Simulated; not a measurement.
SiGeBN in space group R3m (No. 160; B on 3a, N on 3a, Ge on 3a, Si on 3a) at seven volumes, r²SCAN+D4 (plane waves, PAW), shape and atoms relaxed at each. One row is withheld.

```csv
V (Å³/atom),P (GPa)
11.346,15.54
11.720,9.46
12.094,4.33
12.468,0.00
12.842,?
13.216,-6.81
13.590,-9.27
```

**Question.** Fit the shown pressures and predict the withheld one.

**Answer.** Third-order Birch–Murnaghan: P = (3/2)B₀(x^(7/2) − x^(5/2))[1 + (3/4)(B′ − 4)(x − 1)] with x = (V₀/V)^(2/3). Least squares on the six rows gives V₀ = 12.467 Å³/atom, B₀ = 132.3 GPa, B′ = 4.69. At V = 12.842, x = 0.9804 and P = -3.66 GPa. The run itself gave -3.71 GPa.

The start of the workflow was typed in or built on a structure type; neither database checked (COD, Materials Project) lists it. Whether it is the stable phase at ambient conditions was not checked. The cell was relaxed with r²SCAN+D4 under the symmetry of its start; its stability against distortions is not shown here. Its formation energy is positive at this level, so the cell may be metastable or incomplete.

Potentials: the earlier of the program's two PAW sets. The files were generated under PBE; for other functionals the program regenerates the frozen cores, and for LDA and PBEsol the local potential too.
